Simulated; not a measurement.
**GaSb5 and its competing phases**

Theory: DFT PBE, scalar-relativistic, plane waves, PAW. All cells share a 420 eV cutoff and Γ-centred k meshes spaced at most about 0.3 Å⁻¹ (about 0.25 or finer for metals, 2π included). No spin polarisation.

Energies over the elements count from the elements' standard structures at the same level, with no fitted energy shifts.

These are static total energies at zero pressure. Spin–orbit coupling, which can matter for Sb, is left out.

The competitors are the elements and 3 reference phases of this chemical system (from databases or known types: Ga3Sb, GaSb, GaSb3), relaxed at the same level; other known phases may be missing.

The candidate was reached from: Mg5Cd type (P-6m2).

```cif
data_structure
_symmetry_space_group_name_H-M 'P 1'
_symmetry_Int_Tables_number 1
_cell_length_a 3.3752
_cell_length_b 3.3752
_cell_length_c 15.9934
_cell_angle_alpha 90.000
_cell_angle_beta 90.000
_cell_angle_gamma 120.000
_cell_volume 157.79
loop_
_atom_site_label
_atom_site_type_symbol
_atom_site_fract_x
_atom_site_fract_y
_atom_site_fract_z
_atom_site_occupancy
Ga1 Ga 0.00000 0.00000 0.00000 1
Sb1 Sb 0.66667 0.33333 0.84722 1
Sb2 Sb 0.00000 0.00000 0.67150 1
Sb3 Sb 0.66667 0.33333 0.50000 1
Sb4 Sb 0.00000 0.00000 0.32850 1
Sb5 Sb 0.66667 0.33333 0.15278 1
```

Problem. Into what would it decompose?

Solution. Its formation energy is 0.237 eV/atom. The lowest competing mixture at this composition is this:

```json
{"phase": "Sb", "space group": "-", "source": "element", "share of atoms": "0.6667", "ΔE_f (eV/atom)": "-0.0015"}
{"phase": "GaSb", "space group": "F-43m (No. 216)", "source": "COD", "share of atoms": "0.3333", "ΔE_f (eV/atom)": "-0.166"}
```

The lowest database cell of Sb (-0.0015) lies slightly below the reference, hence the non-zero entry.

The mixture lies at -0.056 eV/atom, and the candidate lies 0.29 eV/atom above it. The candidate matches no cell in the subsets of the Crystallography Open Database and the Materials Project at hand. A phase this far over the hull is unlikely to be made.
